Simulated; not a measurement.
In DFT-r²SCAN with PAW potentials, Ru in the dhcp (α-La type) structure (P6_3/mmc) relaxes to a = 2.692 Å, c = 8.643 Å. Ru on 2a has 12 nearest neighbours from 2.66 Å (cuboctahedral); Ru on 2d has 12 nearest neighbours from 2.66 Å (anticuboctahedral).

Electronic character: metallic (no gap). Gap from r²SCAN with spin–orbit coupling: none (metallic).

The bulk modulus is 333 GPa. The relaxed-ion elastic constants in GPa are C11 = 608, C12 = 199, C13 = 181, C33 = 667, C44 = 177. The elastic constants imply a Debye temperature near 556 K.

The start of the workflow was typed in or built on a structure type. Its sites differ from those of the usual phase in this space group: another stacking or structure type. The r²SCAN relaxation kept the symmetry of its start; whether a distortion lowers the energy is not shown. The run is not spin-polarised. As this level gives no gap, shear constants depend on the k-mesh and smearing (Fermi–Dirac, 0.1 eV here). Axis ratios of metals converge slowly with the k-mesh, so a and c are less sure than the volume. On the denser mesh and wider smearing of the elastic run this cell carries a stress of 0.7 GPa. Spin–orbit coupling is left out wherever it is not named.

Potentials: the earlier of the program's two PAW sets. The files were generated under PBE; for other functionals the program regenerates the frozen cores, and for LDA and PBEsol the local potential too.
